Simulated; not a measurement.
A: hypothetical ZrS2 (fluorite), a = b = c = 6.256 Å, α = β = γ = 90.00°
B: LaAlO3 (cubic perovskite), a = b = c = 3.7869 Å, α = β = γ = 90.00°
C: CdSe (zinc blende), a = b = c = 6.134 Å, α = β = γ = 90.00°
D: MgSe (rock salt), a = 5.472 Å, b = 5.472 Å, c = 5.472 Å, α = 90.00°, β = 90.00°, γ = 90.00°
E: ZnS (zinc blende), a = b = c = 5.389 Å, α = β = γ = 90.00°

Scan: energy over volume and axial ratio (atoms clamped). All come from one method, each on a k mesh of its own. All were relaxed with their symmetry unable to fall. LaAlO3 is run without spin polarisation. This is a high-temperature form of LaAlO3. ZrS2 is run without spin polarisation. ZrS2 was placed on the fluorite prototype; in this space group it isn't among the measured cells at hand, so it is a hypothetical phase, unless it forms under other conditions; the measured ambient cells at hand have space group No. 164.

Question: Put the candidates in order of shear modulus C′ = (C11 − C12)/2 (fitted), lowest first, for r2SCAN (plane waves to 500 eV, PAW, scalar-relativistic).

Answer: C (9 GPa), E (22 GPa), D (44 GPa), A (95 GPa), B (112 GPa)

(A scan under strain: stresses follow from slopes of the energy per volume, elastic moduli from its curvatures.)
